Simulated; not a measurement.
Property card for NiO

NiO:
```xyz
4
Lattice="0.0000 2.5536 2.5536 2.5536 0.0000 2.5536 2.5536 2.5536 0.0000" Properties=species:S:1:pos:R:3 pbc="T T T"
Ni     0.0000     0.0000     0.0000
O      1.2768     1.2768     1.2768
Ni     2.5536     2.5536     2.5536
O      3.8304     3.8304     3.8304
```
The run is spin-polarised; directions of the spins, atom by atom: ↑ 0 ↓ 0.

Space group Pm-3m (No. 221), CsCl type; conventional cell a = b = c = 2.5536 Å, α = β = γ = 90.00°.

Method: PBEsol in a plane-wave PAW code. Geometry: relaxed at this level of theory. Other levels are named where they apply.

Cell and energy:

```yaml
volume_per_atom: 8.33 Å³
density: 7.45 g/cm³
Formation energy from the elements (no fitted shifts): -0.049 eV/atom
```

Electronic structure:

```yaml
electronic_character: metallic (no gap)
Density of states at the Fermi level: 0.72 states/eV per atom (mean over ±0.08 eV)
```

Magnetism:

```yaml
magnetic_order: antiferromagnetic
net_moment: 0.00 μB per atom
```

Mechanics:

```yaml
Bulk modulus (Birch–Murnaghan fit): 2230 kbar
Pressure derivative B′: 4.6
mechanical_stability: unstable (C has a negative eigenvalue)
```

The cell is a constructed one: a structure type filled with these elements; neither database checked (COD, Materials Project) lists it. It is not the phase usual at ambient conditions (space group No. 225). Symmetry was held in the PBEsol relaxation, as lowered by the spin order. The final state is antiferromagnetic, chosen from 3 collinear starts compared on coarse meshes (ties went to the first, and starts can fall back to one state), not a proven ground state. No Hubbard U is applied. The compound may be a true metal, but semilocal functionals without U, or a wrong spin order, can also close a gap. Point labels and valley counts follow the cell and symmetry of the run, lower than the named group. The references are the lowest solids computed at this level, not always the standard phases (solids in place of the gases).

Potentials: the earlier of the program's two PAW sets. The files were generated under PBE; for other functionals the program regenerates the frozen cores, and for LDA and PBEsol the local potential too.
